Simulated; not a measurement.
Rb2S (anti-fluorite)

```cif
data_Rb2S
_chemical_formula_sum 'Rb2 S1'
_space_group_name_H-M_alt 'P 1'
_space_group_IT_number 1
_cell_length_a 5.42610
_cell_length_b 5.42610
_cell_length_c 5.42610
_cell_angle_alpha 60.000
_cell_angle_beta 60.000
_cell_angle_gamma 60.000
loop_
_space_group_symop_operation_xyz
  'x, y, z'
loop_
_atom_site_label
_atom_site_type_symbol
_atom_site_fract_x
_atom_site_fract_y
_atom_site_fract_z
_atom_site_occupancy
Rb1 Rb 0.75000 0.75000 0.75000 1
Rb2 Rb 0.25000 0.25000 0.25000 1
S1 S 0.00000 0.00000 0.00000 1
```

The volume is varied about the relaxed value V₀ at fixed cell shape. Symmetry pins the atoms to their sites.

Method: PBEsol (plane waves to 420 eV, PAW, scalar-relativistic). k mesh 8×8×8 (Γ-centred), Fermi-Dirac smearing 0.05 eV. The energy includes the smearing's −TS. Compression counts positive. Rb2S was relaxed with its symmetry unable to fall. The zero of ΔE is the relaxed starting cell.

Task: What ΔE (kJ/mol of atoms) and P (GPa) does the calculation give at V/V₀ = 0.893, 0.973, 1.080, 1.107, 1.133, 1.160?

Result: 
```json
[
 {"V/V₀": "0.893", "ΔE (kJ/mol of atoms)": "2.79", "P (GPa)": "2.55"},
 {"V/V₀": "0.973", "ΔE (kJ/mol of atoms)": "0.15", "P (GPa)": "0.50"},
 {"V/V₀": "1.080", "ΔE (kJ/mol of atoms)": "1.11", "P (GPa)": "-1.14"},
 {"V/V₀": "1.107", "ΔE (kJ/mol of atoms)": "1.89", "P (GPa)": "-1.42"},
 {"V/V₀": "1.133", "ΔE (kJ/mol of atoms)": "2.82", "P (GPa)": "-1.67"},
 {"V/V₀": "1.160", "ΔE (kJ/mol of atoms)": "3.90", "P (GPa)": "-1.87"}
]
```

(A scan under strain: stresses follow from slopes of the energy per volume, elastic moduli from its curvatures.)
